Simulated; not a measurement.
## Be₁₂Mo, first-principles data

Be12Mo:
```
CELL_PARAMETERS angstrom
     -3.59093     3.59093     2.09061
      3.59093    -3.59093     2.09061
      3.59093     3.59093    -2.09061
ATOMIC_POSITIONS crystal
  Mo 0.00000 0.00000 0.00000
  Be 0.50000 0.50000 0.50000
  Be 0.00000 0.00000 0.50000
  Be 0.50000 0.00000 0.00000
  Be 0.00000 0.50000 0.00000
  Be 0.00000 0.35029 0.35029
  Be 0.00000 0.64971 0.64971
  Be 0.35029 0.00000 0.35029
  Be 0.64971 0.00000 0.64971
  Be 0.50000 0.28926 0.78926
  Be 0.50000 0.71074 0.21074
  Be 0.28926 0.50000 0.78926
  Be 0.71074 0.50000 0.21074
```

Space group I4/mmm (No. 139); conventional cell a = b = 7.182 Å, c = 4.181 Å, α = β = γ = 90.00°.

Method: PBEsol (plane waves, PAW). The cell and atoms are relaxed at this level. Other levels are named where they apply.

**Cell and energy**

* **Volume per atom**: 8.29 Å³
* **Density**: 3.14 g/cm³
* **Formation energy from the elements (no fitted shifts)**: -0.12 eV/atom

**Electronic structure**

* **Electronic character**: metallic (no gap)
* **Density of states at the Fermi level**: 0.13 states/eV per atom (mean over ±0.08 eV)
* **Gap with spin–orbit coupling**: none (metallic)

**Mechanics**

- Bulk modulus (Birch–Murnaghan fit) = 144 GPa
- Pressure derivative B′ = 3.6
- Elastic constants (relaxed ions, GPa) = C11 = 395, C12 = -1.4, C13 = 41.8, C33 = 337, C44 = 156, C66 = 132
- Mechanical stability = stable (all eigenvalues of C positive)
- Hill bulk and shear moduli = 144 and 157 GPa
- Young's modulus = 345 GPa
- Poisson's ratio = 0.10
- Debye temperature from the elastic constants = 1140 K

**Phonons**

Highest zone-centre frequency: 848 cm⁻¹
Zone-centre stability: no imaginary mode at Γ

The start of the workflow was typed in or built on a structure type; neither database checked (COD, Materials Project) lists it. Its standing as an ambient phase is unchecked. Symmetry was held in the PBEsol relaxation. No spin polarisation was allowed. As this level gives no gap, shear constants depend on the k-mesh and smearing (Fermi–Dirac, 0.1 eV here). As this level gives no gap, phonon frequencies hold no LO–TO term and depend on the k-mesh and smearing (Fermi–Dirac, 0.1 eV here). Axis ratios of metals converge slowly with the k-mesh, so a and c are less sure than the volume. The references are the lowest solids computed at this level, not always the standard phases. Scalar-relativistic: spin–orbit coupling is off unless named, which matters more the heavier the elements.

Potentials: the earlier of the program's two PAW sets. The files were generated under PBE; for other functionals the program regenerates the frozen cores, and for LDA and PBEsol the local potential too.
